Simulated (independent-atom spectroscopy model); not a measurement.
**Electron backscattering and penetration of Na₃Li₃Fe₂P₂C₂O₁₄**

Material: Na₃Li₃Fe₂P₂C₂O₁₄, density 2.859 g/cm³ (from a DFT-relaxed cell). Monte Carlo simulation with 6000 electron tracks, free-atom Dirac elastic cross sections and the Joy-Luo stopping power; no straggling, secondaries or channelling.

Input settings:

```yaml
task: "sem"
elements: ["Na", "Li", "Fe", "P", "C", "O"]
counts: [3, 3, 2, 2, 2, 14]
density: 2.859   # g/cm^3
beam_energy: [5, 15, 50]   # keV
tilt: 70   # deg
```

Beam tilt 70° from the normal.

| beam (keV) | backscatter coefficient | mean exit energy / beam energy | depth holding 99 % of tracks (nm) | median deposition depth (nm) | radius holding 90 % of exits (nm) |
| --- | --- | --- | --- | --- | --- |
| 5 | 0.46 | 0.73 | 240 | 56 | 180 |
| 15 | 0.45 | 0.75 | 1500 | 380 | 1200 |
| 50 | 0.46 | 0.75 | 13000 | 3200 | 9700 |

Run: 1.3 s of CPU time on 1 thread of Intel(R) Xeon(R) Processor @ 2.60GHz (shared host), peak memory 0.87 GiB.
